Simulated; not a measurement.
Computed energy against volume: ZrSi2 (C49 type, space group Cmcm)

ZrSi$_{2}$ (C49 type, space group Cmcm)

```yaml
crystal:
  lattice:
    - [1.84434, -7.42919, 0.00000]
    - [1.84434, 7.42919, 0.00000]
    - [0.00000, 0.00000, 3.66679]
  atoms:
    - { symbol: Si, position: [0.94827, 0.05173, 0.75000] }
    - { symbol: Si, position: [0.05173, 0.94827, 0.25000] }
    - { symbol: Si, position: [0.24981, 0.75019, 0.75000] }
    - { symbol: Si, position: [0.75019, 0.24981, 0.25000] }
    - { symbol: Zr, position: [0.60584, 0.39416, 0.75000] }
    - { symbol: Zr, position: [0.39416, 0.60584, 0.25000] }
```

E(V) scan at fixed shape, V₀ the volume above. The atoms relax within the cell's symmetry.

Computed with r2SCAN (plane waves to 500 eV, PAW, scalar-relativistic). k mesh 13×13×13 (Γ-centred), Fermi-Dirac smearing 0.05 eV. E stands for the smeared free energy. Stress and pressure are positive under compression. With the shape held, the modulus is that of even scaling; a crystal free to change shape is softer. Relaxed ZrSi2 has the space group of a phase filed in the COD or a table of measured cells, and wasn't matched to it further. ZrSi2 is run without spin polarisation. ZrSi2 was relaxed with its symmetry unable to fall. The zero of ΔE is the relaxed starting cell.

```csv
V (Å³/cell),ΔE (eV/atom),P (GPa)
90.44,0.083,17.4
92.11,0.056,13.9
93.78,0.035,10.6
95.46,0.019,7.6
97.14,0.008,4.8
98.81,0.002,2.3
100.48,0.000,0.0
102.16,0.002,-2.1
103.83,0.007,-4.1
105.51,0.016,-5.8
107.18,0.028,-7.5
108.86,0.042,-9.0
110.53,0.059,-10.3
```

Key numbers:

The pressure at the smallest volume is 17.4 GPa, the energy cost of the largest compression comes out as 83 meV/atom and the energy cost of the largest expansion is 59 meV/atom. The bulk modulus at fixed cell shape B₀ (third-order Birch-Murnaghan fit) is 133 GPa, the pressure derivative B₀′ (fit) is 4.2 and the equilibrium volume of the fit is 16.75 Å³/atom. The pressure for 5 % compression (fit) is 7.6 GPa.

(A scan under strain: stresses follow from slopes of the energy per volume, elastic moduli from its curvatures.)
